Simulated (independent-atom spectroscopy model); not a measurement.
## Angle-resolved photoemission from 0.44 nm Hf on MgO

Model calculation of the angle-resolved photoelectron peak ratio of a uniform film on a substrate, with effective attenuation lengths from TPP-2M inelastic mean free paths (nominal band gaps) corrected for elastic scattering by the single-scattering albedo, Dirac-Hartree-Slater cross sections, magic-angle geometry in the dipole approximation. Angles are from the surface normal. Film Hf (13.31 g/cm³) on MgO (3.58 g/cm³), photon energy 1486.7 eV, peaks Hf 4d5/2 (film) and Mg 1s (substrate).

Attenuation lengths: 1.81 nm for the film peak in the film, 0.589 nm for the substrate peak in the film and 0.545 nm in the substrate.

The ratio is R = R∞·[1 − exp(−d/(L_f cos θ))]/exp(−d/(L_s cos θ)), with L_f and L_s the first two lengths and R∞ = 2.149 the ratio of the bulk signals, which holds the third.

```tsv
emission angle (°)	film/substrate ratio
0	0.981
10	1.01
20	1.09
30	1.25
40	1.55
45	1.80
50	2.17
55	2.74
```
